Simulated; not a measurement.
CH in its lowest state found on the top face of a (100) slab of Sn (I4/mmm (No. 139)), 5 planes, outer planes Sn (top) and Sn (bottom); 1 a cell of 16.39 Å², its atoms last:

```yaml
crystal:
  lattice:
    - [3.23465, 0.00000, 0.00000]
    - [0.00000, 5.06776, 0.00000]
    - [0.00000, 0.00000, 26.56931]
  atoms:
    - { symbol: Sn, position: [0.50000, 0.50000, 0.31992] }
    - { symbol: Sn, position: [0.00000, 0.00000, 0.38079] }
    - { symbol: Sn, position: [0.50000, 0.50000, 0.44411] }
    - { symbol: Sn, position: [0.00000, 0.00000, 0.49670] }
    - { symbol: Sn, position: [0.50000, 0.50000, 0.55906] }
    - { symbol: C, position: [0.00000, 0.50000, 0.60421] }
    - { symbol: H, position: [0.00000, 0.50000, 0.64548] }
```

Level of theory: DFT PBEsol, scalar-relativistic, plane waves, PAW. Settings: cutoff 420 eV, Γ-centred mesh 9×6×1 on the computed 7-atom cell, Gaussian smearing of 0.10 eV; no spin polarisation. A dipole correction removes the field between periodic images along c.

The clean top face has a work function of 4.17 eV. Adsorption changes the slab's dipole along +c by Δp = -0.0342 e·Å a cell (-0.16 D an adsorbate).

(1) What change of work function does the Helmholtz equation give?

(2) How does that compare with the calculation?

(3) What does the sign say about the electrons?

Results:

(1) A sheet of dipoles makes a step in an electron's potential energy of −e·Δp/(ε0·A), and e/ε0 = 180.95 eV·Å for Δp in e·Å: −180.95 × (-0.0342)/16.39 = +0.38 eV. This is the change of φ(top) − φ(bottom). If the bottom face is unmoved, φ(top) becomes 4.55 eV.

(2) φ(top) changes by +0.16 eV and φ(bottom) by -0.22 eV, so their difference changes by +0.38 eV. The slab is thin enough for the adsorbate to shift the Fermi level against the bottom face too.

(3) The change of dipole points into the surface (negative end outward), so the work function rises. 

The reference crystal is a form of Sn, which isn't its usual structure.

Wall-clock times, where recorded: PBEsol cell relaxation, 20 s on one thread; PBEsol relaxation (5 runs, 2 to 7 atoms), 66 s to 2.7 min each on 1 to 2 threads. They ran on Arm Neoverse V2 or Intel Xeon Platinum 8259CL (Skylake/Cascade Lake), where recorded. Launch command of the longest: `dft run input.yaml --threads 2 --pin off --max-ram 5120MiB --backend cpu --events-out ev --progress --plain --runs-dir out`. Each time covers all that its run computed. Some hosts were shared, and the program was a development build.
